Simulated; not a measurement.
Starting cell, YN (rock salt):

```yaml
crystal:
  lattice:
    - [0.00000, 2.42807, 2.42807]
    - [2.42807, 0.00000, 2.42807]
    - [2.42807, 2.42807, 0.00000]
  atoms:
    - { symbol: N, position: [0.00000, 0.00000, 0.00000] }
    - { symbol: Y, position: [0.50000, 0.50000, 0.50000] }
```

In this cell atom 2 (Y, nearest neighbour N at 2.428 Å; its periodic images, 3.4 Å or more away, move with it) is moved by u·(1.000, 0.000, 0.000) + v·(0.000, 0.000, 1.000); the rest is frozen.

All values below come from PBEsol (plane waves to 420 eV, PAW, scalar-relativistic). k mesh 9×9×9 (Γ-centred), Fermi-Dirac smearing 0.05 eV. E stands for the smeared free energy. YN is run without spin polarisation. YN was relaxed with its symmetry unable to fall.

Changes of ΔE (meV/cell) from the point u = 0.000 Å, v = 0.000 Å when one coordinate moves alone (two changes are said to add if the coupling is within 5 % of the smaller one, nearly so within 20 %):

| point | change |
|---|---|
| u = 0.000 Å, v = -0.360 Å | 310.6 |
| u = 0.000 Å, v = -0.240 Å | 97.5 |
| u = 0.000 Å, v = -0.120 Å | 15.0 |
| u = -0.360 Å, v = 0.000 Å | 310.6 |
| u = -0.240 Å, v = 0.000 Å | 97.5 |
| u = -0.120 Å, v = 0.000 Å | 15.0 |
| u = 0.120 Å, v = 0.000 Å | 15.0 |
| u = 0.240 Å, v = 0.000 Å | 97.5 |
| u = 0.360 Å, v = 0.000 Å | 310.6 |
| u = 0.000 Å, v = 0.120 Å | 15.0 |
| u = 0.000 Å, v = 0.240 Å | 97.5 |
| u = 0.000 Å, v = 0.360 Å | 310.6 |

Q: Do the two effects add at u = -0.240 Å, v = 0.120 Å? Give the computed change.

A: The sum of the single changes is 97.5 + (15.0) = 112.5; the calculation gives 112.5, so they add (within 5 % of the smaller single change).

Q: What is the change at u = 0.120 Å, v = 0.360 Å, where both move, and how far is it from the sum?

A: The sum of the single changes is 15.0 + (310.6) = 325.6; the calculation gives 321.5, so the coupling contributes -4.1 (over 20 % of the smaller single change, not additive).

(A displaced cell: forces are minus the slopes of the energy, force constants its curvatures, and phonons follow from these.)
